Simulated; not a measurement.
CuCl:
```yaml
crystal:
  lattice:
    - [3.81879, 0.00000, 0.00000]
    - [-1.90940, 3.30717, 0.00000]
    - [0.00000, 0.00000, 6.32031]
  atoms:
    - { symbol: Cu, position: [0.33333, 0.66667, 0.00796] }
    - { symbol: Cu, position: [0.66667, 0.33333, 0.50796] }
    - { symbol: Cl, position: [0.33333, 0.66667, 0.37704] }
    - { symbol: Cl, position: [0.66667, 0.33333, 0.87704] }
```

Relaxed with PBE. Special points in fractions of this cell's reciprocal vectors: Γ (0.000, 0.000, 0.000); M (0.500, 0.000, 0.000); K (0.333, 0.333, 0.000); A (0.000, 0.000, 0.500); L (0.500, 0.000, 0.500); H (0.333, 0.333, 0.500).

### Question
List the band energies nearest the valence-band maximum at these points for DFT-PBE with PAW potentials.

### Answer
In eV from the valence-band maximum; about four levels below and three above (degenerate sets whole), none deeper than 8.9 eV; points with the same levels are listed once.

| k | below | above |
|---|---|---|
| Γ | -0.57 -0.57 -0.05 0.00 0.00 | 0.56 2.81 6.70 6.70 6.70 |
| M | -1.13 -1.08 -0.61 -0.50 | 3.36 4.02 4.70 |
| K | -1.04 -1.04 -0.90 -0.83 -0.83 | 4.37 4.71 4.71 |
| A | -0.31 -0.31 -0.31 -0.31 | 2.26 2.26 5.87 5.87 |
| L | -0.86 -0.86 -0.81 -0.81 | 3.30 3.30 5.34 5.34 |
| H | -1.10 -1.10 -0.78 -0.78 | 4.35 4.35 5.60 5.60 |

Space group P6_3mc (wurtzite). The workflow started from an entry of the Crystallography Open Database (COD), which files this formula under 2 space groups. It is not the phase usual at ambient conditions (space group No. 216). The cell was relaxed with PBE under the symmetry of its start; its stability against distortions is not shown here. No spin polarisation was allowed.

Potentials: the later of the program's two PAW sets.
